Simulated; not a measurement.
**Ga2Cu, first-principles data**

Ga₂Cu:
```cif
data_CuGa2
_chemical_formula_sum 'Ga2 Cu1'
_space_group_name_H-M_alt 'P 1'
_space_group_IT_number 1
_cell_length_a 2.85635
_cell_length_b 2.85635
_cell_length_c 5.85356
_cell_angle_alpha 90.000
_cell_angle_beta 90.000
_cell_angle_gamma 90.000
loop_
_space_group_symop_operation_xyz
  'x, y, z'
loop_
_atom_site_label
_atom_site_type_symbol
_atom_site_fract_x
_atom_site_fract_y
_atom_site_fract_z
_atom_site_occupancy
Ga1 Ga 0.50000 0.50000 0.28381 1
Ga2 Ga 0.50000 0.50000 0.71619 1
Cu1 Cu 0.00000 0.00000 0.00000 1
```

Space group P4/mmm (No. 123); conventional cell a = 2.856 Å, b = 2.856 Å, c = 5.854 Å, α = 90.00°, β = 90.00°, γ = 90.00°.

Method: DFT-PBE with PAW potentials. Structure relaxed to zero pressure with the same functional. Other levels are named where they apply.

**Cell and energy**

Volume per atom: 15.92 Å³
Density: 7.06 g/cm³
Formation energy from the elements (no fitted shifts): -0.078 eV/atom

**Electronic structure**

- Electronic character: metallic (no gap)
- Density of states at the Fermi level: 0.28 states/eV per atom (mean over ±0.08 eV)

**Mechanics**

* **Bulk modulus (Birch–Murnaghan fit)**: 75.4 GPa
* **Pressure derivative B′**: 5.5

The workflow started from an entry of the Crystallography Open Database (COD). Whether it is the stable phase at ambient conditions was not checked. The cell was relaxed with PBE under the symmetry of its start; its stability against distortions is not shown here. The run is not spin-polarised. Axis ratios of metals converge slowly with the k-mesh, so a and c are less sure than the volume. The references are the lowest solids computed at this level, not always the standard phases. Scalar-relativistic: spin–orbit coupling is off unless named, which matters more the heavier the elements.

Potentials: the later of the program's two PAW sets.
